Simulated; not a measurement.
BW2 in space group P4/nmm (No. 129; W on 2a, W on 2c, B on 2c), PBEsol in a plane-wave PAW code, all energies at zero smearing, with the estimated change up to a 700 eV cutoff added, with one set of potentials and settings (totals compare only within such a set). Cell of 6 atoms (4 W, 2 B): -41334.327 eV.

| element | reference phase | E (eV/atom) |
|---|---|---|
| W | Im-3m, 1 atoms in the cell | -10257.5790 |
| B | R-3m, 12 atoms in the cell | -152.6704 |

Formation energy per atom, worked out: (-41334.327 − 4×(-10257.5790) − 2×(-152.6704))/6 = 0.222 eV/atom (21 kJ per mol of atoms), at 0 K, without zero-point energy or fitted corrections.

The cell is a constructed one: a structure type filled with these elements; neither database checked (COD, Materials Project) lists it. COD files the formula under space group No. 140. Its standing as an ambient phase is unchecked. The PBEsol relaxation kept the symmetry of its start; its stability against distortions is not shown here. No spin polarisation was allowed. The references are the lowest solids computed at this level, not always the standard phases. Spin–orbit coupling is left out wherever it is not named.

Potentials: the earlier of the program's two PAW sets. The files were generated under PBE; for other functionals the program regenerates the frozen cores, and for LDA and PBEsol the local potential too.
